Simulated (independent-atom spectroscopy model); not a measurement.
**X-ray reflectivity of ZnO / SiC**

Calculated: specular X-ray reflectivity by Parratt recursion with Névot-Croce roughness and Henke factors; no beam divergence or background; θ is the grazing angle of incidence, not 2θ. Photon energy 8047.8 eV; layers from the top.

| layer | density (g/cm³) | thickness (nm) | roughness of its top (nm) |
| --- | --- | --- | --- |
| ZnO | 4.83 | 27.4 | 0.17 |
| SiC | 3.21 | substrate | 0.12 |

```tsv
θ (°)	log₁₀ R
0.09	-0.01
0.13	-0.01
0.17	-0.01
0.21	-0.02
0.25	-0.03
0.29	-0.08
0.33	-0.82
0.37	-1.01
0.41	-1.35
0.45	-1.90
0.49	-1.68
0.53	-1.94
0.57	-2.44
0.61	-2.24
0.65	-2.26
0.69	-2.68
0.73	-2.82
0.77	-2.61
0.81	-2.75
0.85	-3.18
0.89	-3.10
0.93	-2.94
0.97	-3.15
1.01	-3.54
1.05	-3.34
1.09	-3.23
1.13	-3.48
1.17	-3.81
1.21	-3.57
1.25	-3.49
1.29	-3.76
1.33	-4.04
1.37	-3.78
1.41	-3.72
1.45	-4.01
1.49	-4.25
1.53	-3.97
1.57	-3.92
1.61	-4.23
1.65	-4.43
1.69	-4.14
1.73	-4.11
1.77	-4.42
1.81	-4.60
1.85	-4.31
1.89	-4.28
1.93	-4.60
1.97	-4.76
2.01	-4.46
2.05	-4.44
2.09	-4.76
2.13	-4.91
2.17	-4.61
2.21	-4.59
2.25	-4.91
2.29	-5.06
2.33	-4.75
2.37	-4.73
2.41	-5.05
2.45	-5.20
```

The reflectivity stays below one half from 0.33° on. Away from its ends the grid shows 13 minima deeper than 0.02 in log₁₀ R, and log₁₀ R is -5.2 at 2.45°.
